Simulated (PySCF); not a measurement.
## What different calculations give for OSr (SMILES [O]=[Sr])

```tsv
quantity	value	level	conditions
dipole moment	8.84 D	B3LYP/def2-TZVPD, PySCF	[1]
dipole moment	7.94 D	PBE/def2-TZVPD, PySCF	[1]
dipole moment	8.49 D	r2SCAN/def2-TZVPD, PySCF	[1]
dipole moment	10.22 D	ωB97X/def2-TZVPD, PySCF	[1]
highest occupied level	-4.47 eV	B3LYP/def2-TZVPD, PySCF	[1]
highest occupied level	-3.64 eV	PBE/def2-TZVPD, PySCF	[1]
highest occupied level	-3.62 eV	r2SCAN/def2-TZVPD, PySCF	[1]
highest occupied level	-6.60 eV	ωB97X/def2-TZVPD, PySCF	[1]
mean static polarisability	58.5 bohr³	B3LYP/def2-TZVPD, PySCF	[1]
mean static polarisability	65.8 bohr³	PBE/def2-TZVPD, PySCF	[1]
mean static polarisability	64.0 bohr³	r2SCAN/def2-TZVPD, PySCF	[1]
mean static polarisability	47.1 bohr³	ωB97X/def2-TZVPD, PySCF	[1]
orbital gap	2.41 eV	B3LYP/def2-TZVPD, PySCF	[1]
orbital gap	1.32 eV	PBE/def2-TZVPD, PySCF	[1]
orbital gap	1.83 eV	r2SCAN/def2-TZVPD, PySCF	[1]
orbital gap	6.39 eV	ωB97X/def2-TZVPD, PySCF	[1]
```

[1] gas phase, geometry B3LYP-D3(BJ)/def2-TZVPD.

Each value carries the errors of the level beside it; levels differ from row to row.
